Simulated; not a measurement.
Forces come from PBEsol in a PAW code: a Nosé-Hoover thermostat at fixed volume, 2200 K, steps of 2 fs. Classical nuclei, no spin polarisation; a few dozen steps show the first response, not equilibrium. The structure comes from a prototype and may be hypothetical.

```yaml
crystal:
  lattice:
    - [9.4421547284, -1.0e-10, 0.0]
    - [-4.7210773641, 8.1771458613, 0.0]
    - [0.0, 0.0, 5.5694856614]
  atoms:
    - { symbol: Na, position: [0.1666666667, 0.3333333333, -0.0624973456] }
    - { symbol: Na, position: [0.3333333333, 0.1666666667, 0.4375026544] }
    - { symbol: Cl, position: [0.1666666667, 0.3333333333, 0.4374973456] }
    - { symbol: Cl, position: [0.3333333333, 0.1666666667, 0.9374973456] }
    - { symbol: Na, position: [0.1666666667, 0.8333333333, -0.0624973456] }
    - { symbol: Na, position: [0.3333333333, 0.6666666667, 0.4375026544] }
    - { symbol: Cl, position: [0.1666666667, 0.8333333333, 0.4374973456] }
    - { symbol: Cl, position: [0.3333333333, 0.6666666667, 0.9374973456] }
    - { symbol: Na, position: [0.6666666667, 0.3333333333, -0.0624973456] }
    - { symbol: Na, position: [0.8333333333, 0.1666666667, 0.4375026544] }
    - { symbol: Cl, position: [0.6666666667, 0.3333333333, 0.4374973456] }
    - { symbol: Cl, position: [0.8333333333, 0.1666666667, 0.9374973456] }
    - { symbol: Na, position: [0.6666666667, 0.8333333333, -0.0624973456] }
    - { symbol: Na, position: [0.8333333333, 0.6666666667, 0.4375026544] }
    - { symbol: Cl, position: [0.6666666667, 0.8333333333, 0.4374973456] }
    - { symbol: Cl, position: [0.8333333333, 0.6666666667, 0.9374973456] }
kpoints:
  mp_grid: { grid: [3, 3, 2] }
hamiltonian:
  xc: pbesol
scf:
  occupations: { method: fermi_dirac, width: 0.19 }
md:
  ensemble: nvt_nose_hoover
  temperature: 2200
  timestep: 2.0
  n_steps: 20
  initial_velocities: maxwell_boltzmann
  seed: 9259
```

Command: `dft run input.yaml --threads 4 --pin off --max-ram 3686MiB --backend cpu --events-out ev --progress --plain --runs-dir out`.

**Question.** It ran on 4 threads of Intel(R) Xeon(R) Processor @ 2.50GHz (Skylake/Cascade Lake) (shared host). About how long did it take, and what peak of host memory did it reach?

**Answer.** About 3.9 min, with a peak of 1.2 GiB.

**Question.** How do temperature and energy develop?

**Answer.** The temperature goes from 2200 K to 751 K in 40 fs. The thermostat hasn't had time to restore it. The atoms start on their lattice sites with kinetic energy alone, so much of it first passes into potential energy. By the last step the atoms have moved 0.44 Å in the root mean square, the drift of the whole cell taken out, 0.66 Å at most.
```tsv
step	t (fs)	T (K)	free energy F from step 0 (meV/atom)	kinetic energy (meV/atom)	largest force (eV/Å)
0	0	2200	0.0	266.6	0.00
1	2	2192	0.9	265.7	0.10
2	4	2170	3.7	262.9	0.21
3	6	2133	8.2	258.4	0.32
4	8	2082	14.4	252.2	0.45
5	10	2017	22.2	244.5	0.59
6	12	1941	31.5	235.2	0.73
7	14	1854	42.1	224.6	0.90
8	16	1757	54.0	212.9	1.07
9	18	1652	66.7	200.2	1.24
10	20	1543	80.2	187.0	1.42
11	22	1431	94.0	173.4	1.60
12	24	1319	107.7	159.9	1.76
13	26	1211	121.1	146.8	1.89
14	28	1110	133.7	134.5	2.00
15	30	1018	145.2	123.3	2.06
16	32	937	155.2	113.6	2.08
17	34	870	163.7	105.4	2.05
18	36	817	170.6	99.0	1.97
19	38	777	175.8	94.2	1.85
20	40	751	179.5	91.0	1.69
```

Positions (Å) and forces (eV/Å) at step 20:
```
Na   0.007   3.096  -0.093     0.149  -1.677  -0.182
Na   2.419   1.649   1.895    -0.660  -0.464   0.951
Cl  -0.104   2.919   2.636     0.354  -0.159  -0.316
Cl   2.674   1.212   5.054    -0.003   0.339  -0.360
Na  -2.068   6.677  -0.031    -0.388   0.422  -1.215
Na  -0.604   5.398   2.318     0.672  -0.246   0.560
Cl  -2.387   7.043   2.305    -0.521   0.320   1.013
Cl   0.143   5.381   5.397    -0.733   0.869  -0.433
Na   4.640   3.072  -0.084     0.200  -1.285  -0.512
Na   6.685   1.061   2.760     0.518   0.189  -0.367
Cl   4.676   2.614   2.502     0.080   0.493   0.058
Cl   7.633   1.426   5.096    -0.875  -0.613   0.531
Na   2.137   6.596  -0.365     1.249   0.937  -0.276
Na   4.144   5.208   2.150     0.859   0.072   0.416
Cl   2.191   6.679   2.302    -0.497   0.099   0.363
Cl   5.047   5.404   5.213    -0.404   0.705  -0.230
```
